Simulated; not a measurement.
## One input, then a changed one: Ge2W

First run: DFT, r2SCAN, PAW with the program's default frozen-core files, scalar-relativistic.

Command: `dft run input.yaml --threads 1 --pin off --max-ram 3072MiB --backend cpu --events-out ev --progress --plain --runs-dir out` It took 88 s on 1 thread of Intel(R) Xeon(R) Platinum 8175M CPU @ 2.50GHz (Skylake/Cascade Lake), with other jobs on the host, peak memory 1 GiB.

```yaml
crystal:
  lattice:
    - [-1.66, 1.66, 4.096]
    - [1.66, -1.66, 4.096]
    - [1.66, 1.66, -4.096]
  atoms:
    - { symbol: Ge, position: [0.293304, 0.293304, -0.06] }
    - { symbol: Ge, position: [0.706696, 0.706696, 0.06] }
    - { symbol: W, position: [0.0, 0.0, 0.0] }
kpoints:
  mp_grid: { grid: [13, 13, 13] }
scf:
  occupations: { method: fermi_dirac, width: 0.05 }
hamiltonian:
  xc: r2scan
  pseudopotentials: { kind: paw }
output:
  forces: true
  stress: true
  eigenvalues: true
  efg: { contact_densities: true }
  populations: true
```

The cell is entry 1533014 of the Crystallography Open Database, unrelaxed; the entry departs somewhat from later or room-temperature determinations.

This run: one bond, the shortest of the undistorted cell, set to 2.390 Å.

It converges in 7 SCF iterations at a pressure of 2.42 GPa, largest force 3.049 eV/Å, cutoff 500 eV.

The input is then changed:

```diff
   occupations: { method: fermi_dirac, width: 0.05 }
+  lower_state_search: light
 hamiltonian:
   populations: true
+  write_density: true
+  write_potential: true
+  elf: true
+  volumetric_format: npy
```

Predict the outcome of the changed run.

It converges in 7 SCF iterations at a pressure of 2.42 GPa, largest force 3.049 eV/Å, cutoff 500 eV, free energy 0.0 meV/atom against the first run's. Results part of its log:
```
SCF 1 converged in 7 iterations: F = -19002.220328 eV  dr2 = 1.47e-8
  greatest PAW one-centre occupation: 0.999 electrons in one spin orbital (limit 2), on the W atom at site 2 (counted from 0), in its partial waves of l = 0
SCF converged after 7 iterations
Free energy (F): -19002.220328 eV
Harris-Foulkes:  -19002.220328 eV  (|F-HF|=3.09e-10)
Internal energy: -19002.213272 eV  (E = F + TS)
E sigma→0 (E₀):  -19002.216800 eV
Entropy (-TS):   -0.007055 eV (-2.352 meV/atom)
Fermi energy:    17.781266 eV
--- Per-component energies (eV) ---
  E_band       = -229.881923
  E_kinetic    = 678.436443
  E_local      = -4503.845799  (includes V_loc(G=0)·N_el)
  E_nonlocal   = 844.048091
  E_hartree    = 1958.442851
  E_xc         = -389.628462
  E_vxc        = -399.728552  (∫ρ·V_xc dr)
  E_paw        = -12663.153033  (= ΣΔE_a)
  E_vpaw       = -787.124535  (= ΣTr[D̂ρ^β])
  E_aug_tail   = -0.000015  (compensation charges beyond the density's cutoff)
  E_vtau       = 21.445700  (kinetic-family band-sum trace: ∫τ·v_τ [+ j·A + Jᵃ·Aᵃ] dr)
  E_ewald      = -4923.753868
  E_core_change = -2.759480  (= ΣΔE_core)
[... lines left out ...]
--- Stress (GPa, compression-positive) ---
        3.206810       3.857210       2.090821
        3.857210       3.206810       2.090821
        2.090821       2.090821       0.835035
  P = ⅓ Tr σ = 2.4162 GPa (24.162 kbar)
--- PAW observables at the nuclei: V_zz in 10²¹ V/m², potentials from the cell's mean, atoms counted from 1 ---
  atom   1  Ge V_zz =    -4.959101   η = 0.1704   by run symmetry: allowed
            electrostatic potential = -4333.514124 V   contact ρ = 210064.096266 e/Å³
  atom   2  Ge V_zz =    -4.959101   η = 0.1704   by run symmetry: allowed
            electrostatic potential = -4333.514124 V   contact ρ = 210064.096266 e/Å³
  atom   3  W  V_zz =    -9.672559   η = 0.0677   by run symmetry: allowed
            electrostatic potential = -14813.726737 V   contact ρ = 8817882.956337 e/Å³
--- Band table (eV; the first three rows and the last of 595) ---
  k-point 0: bands = ["-58.1957", "-21.9096", "-21.7610", "-21.7522", "-8.0315", "-7.9600", "-7.8477", "-7.8466", "-7.8216", "-7.7882", "-7.7772", "-7.7558", "-7.7544", "-7.6720", "2.6527", "11.3946", "12.7881", "14.6722", "14.7292", "15.1145", "18.6994", "19.2242", "21.4452", "21.8041", "22.3470", "22.8781"]
  k-point 1: bands = ["-58.1951", "-21.9090", "-21.7687", "-21.7596", "-8.0319", "-7.9537", "-7.8627", "-7.8460", "-7.8194", "-7.7922", "-7.7650", "-7.7635", "-7.7463", "-7.6723", "2.8361", "11.5461", "12.4234", "14.3693", "15.0542", "15.1058", "17.9638", "19.1313", "21.5842", "21.6975", "21.8953", "22.4815"]
  k-point 2: bands = ["-58.1935", "-21.9081", "-21.7902", "-21.7789", "-8.0331", "-7.9365", "-7.8868", "-7.8442", "-7.8216", "-7.7912", "-7.7730", "-7.7464", "-7.7412", "-7.6735", "3.3778", "11.5813", "12.2155", "13.4623", "15.2331", "15.3986", "16.5262", "19.1559", "21.5298", "21.7084", "21.7417", "22.2938"]
  k-point 594: bands = ["-58.1953", "-21.9191", "-21.7671", "-21.7544", "-8.0381", "-7.9594", "-7.9238", "-7.8638", "-7.8286", "-7.7792", "-7.7562", "-7.7422", "-7.7234", "-7.6645", "4.3877", "6.9841", "14.2128", "14.8840", "16.4908", "16.8428", "17.2525", "17.4242", "18.8713", "21.3250", "21.9217", "24.6711"]
--- Löwdin populations: 3 sites ---
  site symbol       q [e]
     0     Ge     14.0493
     1     Ge     14.0493
     2      W     13.7498
  spilling = 0.003608 (of n_electrons = 42.000000)
```
